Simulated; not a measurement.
SrSnO₃:
```
CELL_PARAMETERS angstrom
      4.10677     0.00000     0.00000
      0.00000     4.10677     0.00000
      0.00000     0.00000     4.10677
ATOMIC_POSITIONS crystal
  Sr 0.50000 0.50000 0.50000
  Sn 0.00000 0.00000 0.00000
  O  0.50000 0.00000 0.00000
  O  0.00000 0.50000 0.00000
  O  0.00000 0.00000 0.50000
```

Relaxed with PBE.

Question: Give the Bader charges and basin volumes of the independent atoms, the unnamed program at the PBE level (PAW).

Answer: 

| atom | Bader charge (e) | Bader volume (Å³) |
|---|---|---|
| Sr1 | +1.61 | 17.4 |
| Sn2 | +2.48 | 9.8 |
| O3 | -1.36 | 14.0 |

Space group Pm-3m (cubic perovskite). The workflow started from a Materials Project entry (that database holds measured and hypothetical structures alike); the Crystallography Open Database files this formula in space group No. 221, but the cells were not matched. Whether it is the stable phase at ambient conditions was not checked. The cell was relaxed with PBE under the symmetry of its start. At this level the phase is dynamically unstable (imaginary phonons). Spin–orbit coupling is left out wherever it is not named.

Potentials: the later of the program's two PAW sets.
